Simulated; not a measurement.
TlHg3 (Cu3Au type, space group No. 221) at seven volumes, PBEsol (plane waves, PAW), scaled uniformly. One row is withheld.

| V (Å³/atom) | P (GPa) |
|---|---|
| 22.945 | ? |
| 23.701 | 2.54 |
| 24.457 | 1.21 |
| 25.214 | 0.00 |
| 25.970 | -0.99 |
| 26.727 | -1.77 |
| 27.483 | -2.40 |

Question: Fit the shown pressures and predict the withheld one.

Answer: Third-order Birch–Murnaghan: P = (3/2)B₀(x^(7/2) − x^(5/2))[1 + (3/4)(B′ − 4)(x − 1)] with x = (V₀/V)^(2/3). Least squares on the six rows gives V₀ = 25.215 Å³/atom, B₀ = 35.18 GPa, B′ = 5.24. At V = 22.945, x = 1.0649 and P = 4.25 GPa. The run itself gave 4.20 GPa.

Space group Pm-3m (Cu3Au type). The workflow started from an entry of the Crystallography Open Database (COD). Its standing as an ambient phase is unchecked. The PBEsol relaxation kept the symmetry of its start; whether a distortion lowers the energy is not shown. Spin–orbit coupling is left out wherever it is not named.

Potentials: the later of the program's two PAW sets.
